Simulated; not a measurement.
SrCu$_{2}$As$_{2}$ in space group I4/mmm (No. 139; Sr on 2a, Cu on 4d, As on 4e) under volume change, PBE (plane waves, PAW), shape and atoms relaxed at each volume.

| V (Å³/atom) | E − E(relaxed) (meV/atom) | P (GPa) |
|---|---|---|
| 17.688 | 39.1 | 7.84 |
| 18.272 | 16.3 | 4.76 |
| 18.855 | 3.8 | 2.17 |
| 19.438 | 0.0 | 0.00 |
| 20.021 | 3.4 | -1.80 |
| 20.604 | 12.6 | -3.27 |
| 21.187 | 26.7 | -4.49 |

Task: What does a third-order Birch–Murnaghan fit give for V₀, B₀ and B′?

Result: V₀ = 19.44 Å³/atom, B₀ = 65.2 GPa, B′ = 5.1.

The workflow started from a Materials Project entry (that database holds measured and hypothetical structures alike); the Crystallography Open Database copy checked does not list it. Whether it is the stable phase at ambient conditions was not checked. The cell was relaxed with PBE under the symmetry of its start; of distortions, only those at the zone centre were tested, and some modes there are weakly imaginary. No spin polarisation was allowed.

Potentials: the later of the program's two PAW sets.
